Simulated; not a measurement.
A starting guess for AlRu:

```xyz
4
Lattice="1.5266 -4.6420 0.0000 1.5266 4.6420 0.0000 0.0000 0.0000 3.8315" Properties=species:S:1:pos:R:3 pbc="T T T"
Al     1.5266    -1.2905     0.9579
Ru     1.5266    -3.8807     0.9579
Al     1.5266     1.2905     2.8737
Ru     1.5266     3.8807     2.8737
```

What pressure and largest force component does plane-wave PAW PBE find here?

25.2 GPa and 2.33 eV/Å.

Cell and atoms are relaxed under the start's symmetry. What changes?

The volume grows by 3.8 % and the energy changes by -454 meV/atom; space group Cmcm. Structure at the end of this first relaxation, on an 11×11×9 k-mesh:
```xyz
4
Lattice="1.4933 -4.5814 0.0000 1.4933 4.5814 0.0000 0.0000 0.0000 4.1212" Properties=species:S:1:pos:R:3 pbc="T T T"
Al     1.4933    -0.8499     1.0303
Ru     1.4933    -3.3329     1.0303
Al     1.4933     0.8499     3.0909
Ru     1.4933     3.3329     3.0909
```

The start of the workflow was typed in or built on a structure type; neither database checked (COD, Materials Project) lists it. COD files the formula under space group No. 221, so this cell is another polymorph or a model. Whether it is the stable phase at ambient conditions was not checked. Symmetry was held in the PBE relaxation; its stability against distortions is not shown here. No spin polarisation was allowed.

Potentials: the later of the program's two PAW sets.
